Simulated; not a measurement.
## BaPtSb-type PaAgSi

The computed numbers are results of PBEsol, scalar-relativistic (collinear spin) in a plane-wave PAW code at 420 eV, Γ-centred 8×8×8 mesh, 0.05 eV Gaussian smearing. The datasets are the program's generated set soft_2.

```
CELL_PARAMETERS angstrom
4.24102 0.00000 0.00000
-2.12051 3.67283 0.00000
0.00000 0.00000 3.83603
ATOMIC_POSITIONS crystal
Pa 0.00000 0.00000 0.00000
Ag 0.66667 0.33333 0.50000
Si 0.33333 0.66667 0.50000
```

The structure was built from a prototype; whether the compound forms in it isn't claimed.

Magnetic state: non-magnetic, site spin moments none.

The run above is the reference. The same cell was run again with other input settings; several of them aren't fit for production, so the rows show the settings' effect and aren't properties of the material.

```tsv
keys changed	outcome	ΔE (meV/atom)	P (GPa)	gap on the mesh (eV)	cell moment (μB)	largest force component (eV/Å)	SCF iterations	rough core-seconds	new warnings
none (reference)	converged	0.0	0.0	0 (bands touch)	0.00	0.000	–	–	–
scf.lower_state_search: "standard"; accuracy: "high"; scf.algorithm: "direct_min"	converged	0.0	0.0	0 (bands touch)	0.00	0.000	12	80	–
```

ΔE is the energy with the smearing extrapolated to zero. It is left out where the change alters the Hamiltonian or the spin treatment. The varied runs start from atomic densities (corrected by the program's trained start where that serves), with the default search for lower states unless a row changes it.

Q: What happens with these changes: basis.ecutwfc: 420 → "14.7 Ry"; hamiltonian.hubbard: {"sites": [{"species": "Ag", "l": "d", "u_eff": 8.0}], "double_counting": "amf"}?

A: outcome converged, P (GPa) 2.3, gap on the mesh (eV) metal, cell moment (μB) 0.00, largest force component (eV/Å) 0.000, SCF iterations 16, rough core-seconds 20, new warnings cutoff below recommended; filled band counts differ across k points.

Of the reference: Scalar-relativistic only: spin–orbit splittings of the heavy atoms' levels are missing. The run wasn't fully tested for a lower electronic state. The starting moments died out; a magnetic state reached from other starts isn't excluded.

Hardware used for the timed run behind this: 4 threads of Arm Neoverse V1. The host was shared, and the program was a development build.
